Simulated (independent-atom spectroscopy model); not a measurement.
## Ion backscattering of Sr₂ErGaCu₂O₇

Material: Sr₂ErGaCu₂O₇, density 6.283 g/cm³ (from a DFT-relaxed cell). Simulated ion backscattering from a thin film (Rutherford cross sections with L'Ecuyer screening, mean atomic weights, no energy loss or resonances); ideal resolution, and atoms about as light as the ion give no peak.

Conditions: 2 MeV ⁴He ions, scattering angle 170°.

```csv
energy (keV),assignment,relative intensity,kinematic factor,cross section (b/sr)
725,O,8.7,0.3625,0.0741
1557,Cu,36.5,0.7785,1.09
1592,Ga,20.9,0.7960,1.25
1668,Sr,62.7,0.8340,1.88
1819,Er,100.0,0.9094,5.99
```

Question: How do the shares of the listed intensity compare with the atomic fractions?

Answer: Er: 43.7 % of the intensity, 7.7 % of the atoms; Sr: 27.4 % of the intensity, 15.4 % of the atoms; Cu: 15.9 % of the intensity, 15.4 % of the atoms; Ga: 9.1 % of the intensity, 7.7 % of the atoms; O: 3.8 % of the intensity, 53.8 % of the atoms. The Rutherford cross section grows roughly as Z².
